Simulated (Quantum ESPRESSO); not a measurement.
## How field gradients follow strain in CdTe (F-43m)

```yaml
crystal:
  lattice:
    - [0.00000, 3.28211, 3.28211]
    - [3.28211, 0.00000, 3.28211]
    - [3.28211, 3.28211, 0.00000]
  atoms:
    - { symbol: Cd, position: [0.00000, 0.00000, 0.00000] }
    - { symbol: Te, position: [0.25000, 0.25000, 0.25000] }
```
The cell was made here from a computed Materials Project entry: atoms relaxed in the unchanged cell (PBE without dispersion, pw.x of a modified build of Quantum ESPRESSO, symmetry kept). The parent is CdTe in F-43m. Stability against distortions was not tested.

The last row's change in full: strained by +2 % along the cube axis and by -1 % across it, atoms relaxed (PBE, pw.x of Quantum ESPRESSO); the other rows go along the same path.

Method: field gradients by the PAW reconstruction of the field gradient on a scalar-relativistic PBE ground state (Quantum ESPRESSO, JTH datasets), 20 Ha, k-mesh 6×6×6 through Γ. Values are those of the named site's first atom. Cores are frozen. Cd, Te had no test against all-electron runs. Spin–orbit coupling is left out, a limit on Te.

Unchanged cell: Vzz Cd (a.u.) = 0.000, Vzz Te (a.u.) = 0.000.

### Question
How do these values move along the path (axial strain (%): -2, -1, +1, +2)?

### Answer
```tsv
axial strain (%)	Vzz Cd (a.u.)	Vzz Te (a.u.)
-2	0.078	-0.177
-1	0.039	-0.090
0	0.000	0.000
+1	-0.038	0.092
+2	-0.076	0.187
```

As single numbers, gradients under 0.02 a.u. lie near what cutoff and mesh leave (some 0.003 a.u. in our sweeps); these rows share cutoff and mesh counts, so their differences are steadier.
